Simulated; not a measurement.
An input:

Input:
```yaml
crystal:
  lattice:
    - [-2.9490177898, 2.9600737784, 4.1095349334]
    - [2.9490177898, -2.9600737784, 4.1095349334]
    - [2.9490177898, 2.9600737784, -4.1095349334]
  atoms:
    - { symbol: La, position: [0.75, 0.9766896986, 0.2266896986] }
    - { symbol: La, position: [0.25, 0.5233103014, 0.2733103014] }
    - { symbol: Zr, position: [0.0161435904, 0.75, 0.7661435904] }
    - { symbol: Zr, position: [0.4838564096, 0.25, 0.7338564096] }
    - { symbol: N, position: [0.3143796413, 0.5643796413, 0.75] }
    - { symbol: N, position: [0.1856203587, 0.9356203587, 0.25] }
    - { symbol: O, position: [0.75, 0.389171873, 0.639171873] }
    - { symbol: O, position: [0.25, 0.110828127, 0.860828127] }
    - { symbol: O, position: [0.8116614772, 0.5616614772, 0.25] }
    - { symbol: O, position: [0.6883385228, 0.9383385228, 0.75] }
kpoints:
  mp_grid: { grid: [7, 7, 7] }
basis: { xc_grid: 2 }
hamiltonian:
  xc: pbe
  pseudopotentials: { paw: { folder: ./paw }, kind: paw }
scf:
  occupations: { method: gaussian, width: 0.01 }
relax:
  f_tol: 0.01
  max_steps: 60
  cell: { stress_tol: 0.015 }
output: { eigenvalues: true }
```

Task: How many symmetry operations and irreducible k-points will the run report?

Result: 4 operations, 64 of 343 k-points.

Task: With a cutoff of 420 eV, how many plane waves at Γ?

Result: 2749.

It took roughly 2.6 core-minutes on shared server cores.

Space group I2_12_12_1. The start of the workflow was typed in or built on a structure type; neither database checked (COD, Materials Project) lists it. Whether it is the stable phase at ambient conditions was not checked. The cell was relaxed with PBE under the symmetry of its start; whether a distortion lowers the energy is not shown. The run is not spin-polarised. Spin–orbit coupling is left out wherever it is not named.

Potentials: the earlier of the program's two PAW sets.

The program is a plane-wave DFT code.
